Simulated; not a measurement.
A: ScPt₃ (Cu3Au type), a = b = c = 4.0058 Å, α = β = γ = 90.00°
B: C (diamond), a = b = c = 3.5716 Å, α = β = γ = 90.00°
C: MgS (rock salt), a = b = c = 5.230 Å, α = β = γ = 90.00°

Scan: energy over volume and axial ratio (atoms clamped). All come from one method, each on a k mesh of its own. All were relaxed with their symmetry unable to fall. ScPt3 is run without spin polarisation. Spin-orbit coupling is left out.

Task: Order them by shear modulus C′ = (C11 − C12)/2 (fitted) (highest first) at the level PBE (plane waves to 420 eV, PAW, scalar-relativistic).

Result: B (463 GPa), A (68 GPa), C (49 GPa)

(A scan under strain: stresses follow from slopes of the energy per volume, elastic moduli from its curvatures.)
